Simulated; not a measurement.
LaB₂:
```yaml
crystal:
  lattice:
    - [-1.98745, 1.98745, 3.44838]
    - [1.98745, -1.98745, 3.44838]
    - [1.98745, 1.98745, -3.44838]
  atoms:
    - { symbol: La, position: [0.00000, 0.00000, 0.00000] }
    - { symbol: B, position: [0.38776, 0.38776, 0.00000] }
    - { symbol: B, position: [0.61224, 0.61224, 0.00000] }
```

Relaxed with PBEsol. Special points in fractions of this cell's reciprocal vectors: Γ (0.000, 0.000, 0.000); X (0.000, 0.000, 0.500); P (0.250, 0.250, 0.250); N (0.000, 0.500, 0.000); M (0.500, 0.500, -0.500); S (0.333, 0.667, -0.333); S0 (-0.333, 0.333, 0.333); R (-0.166, 0.166, 0.500); G (0.500, 0.500, -0.166).

List the band energies nearest the Fermi level at these points for the unnamed program at the PBEsol level (PAW).

In eV from the Fermi level; about four levels below and three above (degenerate sets whole), none deeper than 8.9 eV; points with the same levels are listed once.

```json
[
 {"k": "Γ", "below": "-8.47 -2.56 -0.91", "above": "0.36 0.36 0.90 0.90"},
 {"k": "X", "below": "-1.46 -1.36 -0.88 -0.86", "above": "0.37 3.11 3.36"},
 {"k": "P", "below": "-7.91 -2.83 -1.14 -1.14", "above": "0.87 1.51 1.51"},
 {"k": "N", "below": "-6.81 -3.99 -2.02 -1.56", "above": "0.24 2.30 2.63"},
 {"k": "M", "below": "-7.98 -2.68 -0.14 -0.14", "above": "0.41 0.51 3.22"},
 {"k": "S", "below": "-2.75 -2.16 -1.23 -0.31", "above": "2.60 2.76 2.89"},
 {"k": "R", "below": "-2.48 -1.17 -0.92 -0.49", "above": "0.64 3.10 3.21"}
]
```

Space group I4/mmm (MoSi2 or CaC2 type). The start of the workflow was typed in or built on a structure type; neither database checked (COD, Materials Project) lists it. Whether it is the stable phase at ambient conditions was not checked. The PBEsol relaxation kept the symmetry of its start; its stability against distortions is not shown here. Its formation energy is positive at this level, so the cell may be metastable or incomplete. Spin–orbit coupling is left out wherever it is not named.

Potentials: the earlier of the program's two PAW sets. The files were generated under PBE; for other functionals the program regenerates the frozen cores, and for LDA and PBEsol the local potential too.
